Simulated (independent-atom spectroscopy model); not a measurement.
**X-ray optical constants of Y₂Th₅O₁₃**

Material: Y₂Th₅O₁₃, density 8.475 g/cm³ (from a DFT-relaxed cell). With n = 1 − δ + iβ, δ and β are computed by summing Henke factors over the formula unit; they are rough near edges. The attenuation length counts photoabsorption alone, and no critical angle is given where β exceeds 0.3 δ.

```
hν (eV)          δ          β  attenuation length (μm)  critical angle (°)
     57  1.252e-01  5.527e-02                   0.0313                   –
   63.5  9.826e-02  3.966e-02                   0.0392                   –
    475  2.048e-03  1.459e-03                    0.142                   –
    800  1.292e-03  8.110e-04                    0.152                   –
 1253.6  6.662e-04  2.709e-04                    0.291                   –
 2984.3  1.262e-04  2.226e-05                     1.49               0.910
 6930.3  2.904e-05  4.214e-06                     3.38               0.437
 9251.7  1.636e-05  1.503e-06                     7.09               0.328
12398.4  9.007e-06  5.183e-07                     15.4               0.243
```

The total electron density is 2.09 per Å³.
